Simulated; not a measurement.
TbMg$_{3}$:
```yaml
crystal:
  lattice:
    - [0.00000, 3.65791, 3.65791]
    - [3.65791, 0.00000, 3.65791]
    - [3.65791, 3.65791, 0.00000]
  atoms:
    - { symbol: Mg, position: [0.50000, 0.50000, 0.50000], spin: 0.0 }
    - { symbol: Tb, position: [0.00000, 0.00000, 0.00000], spin: 6.3 }
    - { symbol: Mg, position: [0.25000, 0.25000, 0.25000] }
    - { symbol: Mg, position: [0.75000, 0.75000, 0.75000] }
```

Relaxed with r²SCAN.

Task: Tabulate the valence density and the electron localisation function along the shortest Mg–Mg contact (3.17 Å), plane-wave PAW r²SCAN.

Result: 

| distance from Mg (Å) | density (e/Å³) | ELF |
|---|---|---|
| 0.32 | 14.96 | 0.35 |
| 0.48 | 5.43 | 0.44 |
| 0.63 | 1.19 | 0.33 |
| 0.79 | 0.25 | 0.09 |
| 0.95 | 0.13 | 0.04 |
| 1.11 | 0.11 | 0.13 |
| 1.27 | 0.10 | 0.41 |
| 1.43 | 0.10 | 0.59 |
| 1.58 | 0.11 | 0.64 |
| 1.74 | 0.11 | 0.61 |
| 1.90 | 0.11 | 0.46 |
| 2.06 | 0.12 | 0.16 |
| 2.22 | 0.14 | 0.05 |
| 2.38 | 0.26 | 0.10 |
| 2.53 | 1.19 | 0.32 |
| 2.69 | 5.43 | 0.44 |
| 2.85 | 14.96 | 0.35 |

The density is the valence pseudo-density with augmentation charge, so density and ELF within about 1 Å of a nucleus are not all-electron values.

Space group Fm-3m. The workflow started from an entry of the Crystallography Open Database (COD). Its standing as an ambient phase is unchecked. Symmetry was held in the r²SCAN relaxation; whether a distortion lowers the energy is not shown. Magnetic state: ferromagnetic, the only order run, not a proven ground state. The cell computed holds one magnetic atom, so no antiferromagnetic order was within reach. Caveat: open 4f shells can settle in a state that is not the lowest. Other orbital occupations within this spin state were not tried. No Hubbard U is applied. Scalar-relativistic: spin–orbit coupling is off unless named, which matters more the heavier the elements.

Potentials: the later of the program's two PAW sets.
